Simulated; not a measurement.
The relaxed structure here is a generated cell of InP: the first start was made by placing the elements on the sites of a structure type, and the end was not matched to a known phase here, so it may be hypothetical. Known forms of InP include space group No. 216.

The end point of a relaxation of InP. Space group P4/mmm (No. 123). Computed with r2SCAN (plane waves to 500 eV, PAW, scalar-relativistic).

Space group P4/mmm (No. 123); a = 3.8696 Å, b = 3.8696 Å, c = 2.8480 Å, α = 90.00°, β = 90.00°, γ = 90.00°

```json
[
 {"atom": "In", "site": "1a", "symmetry": "4/mmm", "x": "0.0000", "y": "0.0000", "z": "0.0000"},
 {"atom": "P", "site": "1c", "symmetry": "4/mmm", "x": "0.5000", "y": "0.5000", "z": "0.0000"}
]
```

| Property | Value |
|---|---|
| Volume per atom | 21.32 Å³ |
| Density | 5.68 g/cm³ |
| Band gap | no gap (metallic) |
| Density of states at the Fermi level | about 0.31 states/eV/atom (0.05 eV Fermi–Dirac broadening, 12×12×16 k-mesh) |
| Shortest distances | In–P 2.74 Å; In–In 2.85 Å; P–P 2.85 Å |
| k-mesh | 12×12×16 |

Band energies at high-symmetry points (eV from the Fermi level; labels of this space group; no spin-orbit coupling), from −5 eV up to 3.5 eV:

```csv
point,energies
Γ,-3.29 -2.73 -2.73
X,-0.92 1.90 2.41 2.44
M,–
Z,-0.67 -0.67 1.22 1.75
R,-4.43 -4.06 -1.71 0.84
A,-3.72 -3.01 -3.01 -0.61 -0.32
```

No spin polarisation in the result.

The run could not lose the symmetry of its start, so the end can be a saddle point.

It was reached from a disturbed copy of a Pm-3m (No. 221) cell (CsCl type), against which it lies -0.20 eV/atom.
